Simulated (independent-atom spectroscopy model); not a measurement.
## Angle-resolved photoemission from 7.1 nm Cr on GaN

Model calculation of the angle-resolved photoelectron peak ratio of a uniform film on a substrate, with effective attenuation lengths from TPP-2M inelastic mean free paths (nominal band gaps) corrected for elastic scattering by the single-scattering albedo, Dirac-Hartree-Slater cross sections, magic-angle geometry in the dipole approximation. Angles are from the surface normal. Film Cr (6.55 g/cm³) on GaN (6.15 g/cm³), photon energy 9251.7 eV, peaks Cr 1s (film) and Ga 2s (substrate).

Attenuation lengths: 4.06 nm for the film peak in the film, 8.95 nm for the substrate peak in the film and 9.61 nm in the substrate.

The ratio is R = R∞·[1 − exp(−d/(L_f cos θ))]/exp(−d/(L_s cos θ)), with L_f and L_s the first two lengths and R∞ = 4.393 the ratio of the bulk signals, which holds the third.

| emission angle (°) | film/substrate ratio |
| --- | --- |
| 0 | 8.02 |
| 10 | 8.17 |
| 20 | 8.63 |
| 30 | 9.52 |
| 40 | 11.1 |
| 45 | 12.4 |
| 50 | 14.1 |
| 55 | 16.7 |
